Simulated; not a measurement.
# Data sheet: CoLi2Nb4O12 (DFT)

CoLi2Nb4O12:
```xyz
19
Lattice="-5.2098 0.0000 0.0000 -2.5937 2.1334 8.5934 -2.5932 4.9334 0.0000" Properties=species:S:1:pos:R:3 pbc="T T T"
Co    -2.6142     1.4634     5.1816
Li    -5.1897     2.9278     0.9815
Li    -7.7998     4.7564     3.1022
Nb    -7.8224     5.3083     6.5357
Nb    -2.5837     1.7956     2.0836
Nb    -5.2440     3.5283     4.3283
Nb   -10.3689     7.0580     8.5731
O     -4.2218     4.5993     5.8653
O     -4.2200     0.9795     1.6351
O     -6.7593     4.9122     4.9229
O     -1.5020     1.2737     0.7050
O     -8.7268     6.2301     8.1379
O     -3.5571     2.7435     3.8772
O     -7.2904     3.9345     7.6343
O     -4.5711     5.4263     3.3693
O     -5.9365     2.1842     5.4291
O     -3.2274     3.6073     1.2006
O     -6.1165     6.5428     7.0061
O     -6.2125     3.1397     2.7601
```
The run is spin-polarised; directions of the spins, atom by atom: ↑ 0 0 0 0 0 0 0 0 0 0 0 0 0 0 0 0 0 0.

Space group P1 (No. 1); conventional cell a = 5.210 Å, b = 5.573 Å, c = 9.038 Å, α = 105.91°, β = 90.00°, γ = 117.73°.

Method: PBE in a plane-wave PAW code. Structure relaxed to zero pressure with the same functional. Other levels are named where they apply.

### Cell and energy

| Quantity | Result |
|---|---|
| Volume per atom | 11.62 Å³ |
| Density | 4.78 g/cm³ |
| Formation energy from the elements (no fitted shifts) | -2.37 eV/atom |

### Electronic structure

| Quantity | Result |
|---|---|
| Band gap | 0.53 eV (smallest direct gap 0.55 eV) |
| Valence-band maximum | at V (k = 0.500, 0.500, 0.000 in fractions of the reciprocal vectors) |
| Conduction-band minimum | off the standard path, at k = (0.104, -0.500, 0.042) in fractions of the reciprocal vectors |

### Magnetism

| Quantity | Value |
|---|---|
| Magnetic order | ferromagnetic |
| Net moment | 0.16 μB per atom |

### Charges

| Property | Value |
|---|---|
| Bader charges | Co +1.31, Li +0.90, Nb +2.72 to +2.77, O -1.23 to -1.11 e |

The start of the workflow was typed in or built on a structure type; neither database checked (COD, Materials Project) lists it. Whether it is the stable phase at ambient conditions was not checked. The cell was relaxed with PBE; its stability against distortions is not shown here. Spin order of the final state: ferromagnetic, the only order run, not a proven ground state. No Hubbard U is applied. The references are the lowest solids computed at this level, not always the standard phases (solids in place of the gases). Scalar-relativistic: spin–orbit coupling is off unless named, which matters more the heavier the elements.

Potentials: the later of the program's two PAW sets.
